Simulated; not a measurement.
HgF:
```
HgF
1.0
   -1.81808     1.81808     5.49282
    1.81808    -1.81808     5.49282
    1.81808     1.81808    -5.49282
Hg F
2 2
Direct
  0.88477   0.88477   0.00000
  0.11523   0.11523   0.00000
  0.68913   0.68913   0.00000
  0.31087   0.31087   0.00000
```

Relaxed with r²SCAN+D4. Special points in fractions of this cell's reciprocal vectors: Γ (0.000, 0.000, 0.000); X (0.000, 0.000, 0.500); P (0.250, 0.250, 0.250); N (0.000, 0.500, 0.000); M (0.500, 0.500, -0.500); S (0.277, 0.723, -0.277); S0 (-0.277, 0.277, 0.277); R (-0.055, 0.055, 0.500); G (0.500, 0.500, -0.055).

### Question
List the band energies nearest the valence-band maximum at these points for DFT-r²SCAN+D4 with PAW potentials.

### Answer
In eV from the valence-band maximum; about four levels below and three above (degenerate sets whole), none deeper than 8.9 eV; points with the same levels are listed once.

```tsv
k	below	above
Γ	-2.46 -2.46 -2.44 -2.44	4.10 6.58 10.23 10.23
X	-2.64 -2.63 -2.61 -2.18 0.00	4.93 5.40 5.78
P	-2.61 -2.61 -2.61 -2.20 0.00	4.89 5.59 5.59
N	-2.08 -2.02 -1.69 -0.37	3.67 4.98 6.90
M	-2.45 -2.45 -2.27 -1.18	1.74 8.85 10.58 10.58
S	-2.17 -1.98 -1.42 -0.51	4.05 4.18 7.73
R	-2.59 -2.32 -2.09 -0.01	4.82 5.41 5.86
```

Space group I4/mmm. The workflow started from a Materials Project entry (that database holds measured and hypothetical structures alike); the Crystallography Open Database files this formula in space group No. 139, but the cells were not matched. Whether it is the stable phase at ambient conditions was not checked. Symmetry was held in the r²SCAN+D4 relaxation; whether a distortion lowers the energy is not shown. Spin–orbit coupling is left out wherever it is not named.

Potentials: the later of the program's two PAW sets.
